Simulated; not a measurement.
A relaxed cell of NiO (Fm-3m (No. 225)), relaxed on a k-mesh at least as fine as the one used below. These are r2SCAN (plane waves to 500 eV, PAW, scalar-relativistic) values and carry that method's errors. Γ-centred k-mesh 5×9×9 on the run's cell (coarser than for final values), Fermi–Dirac smearing 0.05 eV.

```
CELL_PARAMETERS angstrom
      0.00000     4.18864     4.18864
      2.09432     0.00000     2.09432
      2.09432     2.09432     0.00000
ATOMIC_POSITIONS crystal
  O  0.00000 0.00000 0.00000
  O  0.50000 0.00000 0.00000
  Ni 0.25000 0.50000 0.50000
  Ni 0.75000 0.50000 0.50000
```
Spin-polarised start, with parallel moments on Ni.

Every atom was then displaced, and the forces became (eV/Å):

```tsv
atom	Fx	Fy	Fz
O1	0.28	0.38	-0.14
O2	0.21	-0.17	0.95
Ni3	0.20	-0.44	-0.89
Ni4	-0.69	0.24	0.08
```

Q: Which atom was moved farthest relative to the others, and in which direction?

A: O2, by (-0.01, 0.05, -0.10) Å (0.11 Å, mean shift removed); the next is O1 with 0.09 Å. Its force makes an angle of 166° with its move.

All displacements (Å):

```csv
atom,ux,uy,uz
O1,-0.020,-0.141,0.101
O2,-0.012,-0.026,-0.045
Ni3,-0.007,-0.037,0.088
Ni4,0.050,-0.082,0.081
```

Spin state reached: ferromagnetic (net 1.00 μB/atom), from parallel starting moments; other spin orders were not run from this start. Real NiO is an antiferromagnetic insulator. The d or f electrons are treated with no Hubbard U.

The run that gave the undisplaced cell could not lose the symmetry of its start; a randomly shaken copy of 2 atoms returns to this structure.
